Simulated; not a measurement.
Consider the following.

Li:
```yaml
crystal:
  lattice:
    - [3.05330, 0.00000, 0.00000]
    - [-1.52665, 2.64423, 0.00000]
    - [0.00000, 0.00000, 10.01508]
  atoms:
    - { symbol: Li, position: [0.00000, 0.00000, 0.00000] }
    - { symbol: Li, position: [0.00000, 0.00000, 0.50000] }
    - { symbol: Li, position: [0.33333, 0.66667, 0.25000] }
    - { symbol: Li, position: [0.66667, 0.33333, 0.75000] }
```

This is the PBE-relaxed structure.

Question: All from PBE (plane waves, PAW), unless another level is named. Give the Debye temperature from the elastic constants.

Answer: 377 K.

Question: And the highest zone-centre frequency?

Answer: 316 cm⁻¹.

Space group P6_3/mmc (dhcp (α-La type)). A made-up cell: these elements were put on the sites of a structure type; the Crystallography Open Database files this formula in space group No. 194, but the cells were not matched. It is not the phase usual at ambient conditions (space group No. 229). The PBE relaxation kept the symmetry of its start; of distortions, only those at the zone centre were tested. As this level gives no gap, shear constants depend on the k-mesh and smearing (Fermi–Dirac, 0.1 eV here). As this level gives no gap, phonon frequencies hold no LO–TO term and depend on the k-mesh and smearing (Fermi–Dirac, 0.1 eV here).

Potentials: the later of the program's two PAW sets.
